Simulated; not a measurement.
According to DFT-r²SCAN with PAW potentials, Mo₂N in the anti-anatase structure (I4_1/amd) relaxes to a = 4.254 Å, c = 7.928 Å. N has 6 nearest neighbours from 2.09 Å (octahedral). Its formation energy from the elements is -0.32 eV/atom, with no fitted shifts.

Electronic character: metallic (no gap).

The bulk modulus is 313 GPa. Bader charges are Mo +0.78, N -1.57 e.

The first step of the workflow began from a Materials Project structure, measured or hypothetical; the Crystallography Open Database files this formula in space group No. 141, but the cells were not matched. Whether it is the stable phase at ambient conditions was not checked. The r²SCAN relaxation kept the symmetry of its start; its stability against distortions is not shown here. No spin polarisation was allowed. The references are the lowest solids computed at this level, not always the standard phases (solids in place of the gases). Scalar-relativistic: spin–orbit coupling is off unless named, which matters more the heavier the elements.

Potentials: the later of the program's two PAW sets.
